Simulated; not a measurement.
A starting guess for GeW2:

```yaml
crystal:
  lattice:
    - [4.19423, 0.00000, 0.00000]
    - [0.00000, 4.19423, 0.00000]
    - [0.00000, 0.00000, 6.39975]
  atoms:
    - { symbol: W, position: [0.00000, 0.00000, 0.00000] }
    - { symbol: W, position: [0.50000, 0.50000, 0.00000] }
    - { symbol: W, position: [0.50000, 0.00000, 0.27000] }
    - { symbol: W, position: [0.00000, 0.50000, 0.73000] }
    - { symbol: Ge, position: [0.50000, 0.00000, 0.70000] }
    - { symbol: Ge, position: [0.00000, 0.50000, 0.30000] }
```

Question: What pressure and largest force component does DFT-PBE with PAW potentials find here?

Answer: -10.7 GPa and 0.45 eV/Å.

Question: Cell and atoms are relaxed under the start's symmetry. What changes?

Answer: The volume shrinks by 13.9 % and the energy changes by -110 meV/atom; space group P4/nmm. Structure at the end of this first relaxation, on a coarse k-mesh:
```yaml
crystal:
  lattice:
    - [3.77458, 0.00000, 0.00000]
    - [0.00000, 3.77458, 0.00000]
    - [0.00000, 0.00000, 6.80560]
  atoms:
    - { symbol: W, position: [0.00000, 0.00000, 0.00000] }
    - { symbol: W, position: [0.50000, 0.50000, 0.00000] }
    - { symbol: W, position: [0.50000, 0.00000, 0.32623] }
    - { symbol: W, position: [0.00000, 0.50000, 0.67377] }
    - { symbol: Ge, position: [0.50000, 0.00000, 0.70683] }
    - { symbol: Ge, position: [0.00000, 0.50000, 0.29317] }
```

The cell is a constructed one: a structure type filled with these elements; neither database checked (COD, Materials Project) lists it. Its standing as an ambient phase is unchecked. Symmetry was held in the PBE relaxation; its stability against distortions is not shown here. The run is not spin-polarised. Scalar-relativistic: spin–orbit coupling is off unless named, which matters more the heavier the elements.

Potentials: the later of the program's two PAW sets.
